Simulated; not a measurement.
Relaxed-ion elastic tensor of LiTaS₂ in space group P6_3/mmc (No. 194; S on 4f, Ta on 2b, Li on 2a) in GPa (Voigt order), plane-wave PAW PBE+D3(BJ); density 6.97 g/cm³, 15.01 Å³ per atom.

```json
[
 {"": "1", "1": "224", "2": "55.0", "3": "46.4", "4": "0.0", "5": "0.0", "6": "0.0"},
 {"": "2", "1": "55.0", "2": "224", "3": "46.4", "4": "0.0", "5": "0.0", "6": "0.0"},
 {"": "3", "1": "46.4", "2": "46.4", "3": "153", "4": "0.0", "5": "0.0", "6": "0.0"},
 {"": "4", "1": "0.0", "2": "0.0", "3": "0.0", "4": "64.2", "5": "0.0", "6": "0.0"},
 {"": "5", "1": "0.0", "2": "0.0", "3": "0.0", "4": "0.0", "5": "64.2", "6": "0.0"},
 {"": "6", "1": "0.0", "2": "0.0", "3": "0.0", "4": "0.0", "5": "0.0", "6": "84.7"}
]
```

**Question.** Is the crystal mechanically stable?

**Answer.** Yes: the smallest eigenvalue of C is 64.2 GPa.

**Question.** Work out the Voigt, Reuss and Hill averages.

**Answer.** K_V = 99.7, K_R = 96.1, K_H = 97.9; G_V = 72.9, G_R = 71.1, G_H = 72.0 GPa.

**Question.** Give Young's modulus, Poisson's ratio, Pugh's ratio and the universal anisotropy index.

**Answer.** E = 9KG/(3K + G) = 173 GPa; ν = 0.20; K/G = 1.36 (brittle by the Pugh limit of 1.75); A_U = 5G_V/G_R + K_V/K_R − 6 = 0.16.

**Question.** Estimate the sound speeds and the Debye temperature.

**Answer.** v_l = √((K + 4G/3)/ρ) = 5270 m/s, v_t = √(G/ρ) = 3210 m/s, mean 3550 m/s; Θ = (h/k)(3n/4πV)^(1/3) v_m = 428 K.

**Question.** Solve the Christoffel equation for the three sound speeds along x, y, z.

**Answer.** Eigenvalues of C_ijkl n_j n_l equal ρv². In km/s, slowest first: x 3.04, 3.49, 5.67; y 3.04, 3.49, 5.67; z 3.04, 3.04, 4.68.

**Question.** How much does each axis shrink under pressure?

**Answer.** Linear compressibilities β_i = Σ_j S_ij (j = 1 to 3): x 2.8, y 2.8, z 4.9 per TPa.

A made-up cell: these elements were put on the sites of a structure type; the Crystallography Open Database copy checked does not list it. Its standing as an ambient phase is unchecked. The PBE+D3(BJ) relaxation kept the symmetry of its start; of distortions, only those at the zone centre were tested. The run is not spin-polarised. Spin–orbit coupling is left out wherever it is not named.

Potentials: the later of the program's two PAW sets.
